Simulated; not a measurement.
Ca4Bi2O in space group I4/mmm (No. 139; Ca on 4e, Ca on 4c, Bi on 4e, O on 2b) under volume change, plane-wave PAW HSE06, shape and atoms relaxed at each volume.

| V (Å³/atom) | E − E(relaxed) (meV/atom) | P (GPa) | gap on the k-mesh (eV) |
|---|---|---|---|
| 24.952 | 16.1 | 3.42 | 1.35 |
| 25.748 | 3.8 | 1.57 | 1.40 |
| 26.545 | 0.0 | 0.00 | 1.45 |
| 27.341 | (withheld) | (withheld) | (withheld) |
| 28.137 | (withheld) | (withheld) | (withheld) |

### Question
Fill in the missing entries.

### Answer

- 27.341, E − E(relaxed) (meV/atom): 3.4
- 27.341, P (GPa): -1.34
- 27.341, gap on the k-mesh (eV): 1.50
- 28.137, E − E(relaxed) (meV/atom): 13.0
- 28.137, P (GPa): -2.49
- 28.137, gap on the k-mesh (eV): 1.54

### Question
What does a third-order Birch–Murnaghan fit give for V₀, B₀ and B′?

### Answer
V₀ = 26.54 Å³/atom, B₀ = 48.4 GPa, B′ = 4.3.

### Question
How does the gap respond to pressure near equilibrium?

### Answer
dE_g/d ln V ≈ 1.6 eV, so dE_g/dP = −(dE_g/d ln V)/B₀ ≈ -33 meV/GPa (for the gap sampled on this mesh).

The workflow started from a Materials Project entry (that database holds measured and hypothetical structures alike); the Crystallography Open Database copy checked does not list it. Its standing as an ambient phase is unchecked. Symmetry was held in the HSE06 relaxation; whether a distortion lowers the energy is not shown. Scalar-relativistic: spin–orbit coupling is off unless named, which matters more the heavier the elements.

Potentials: the later of the program's two PAW sets.
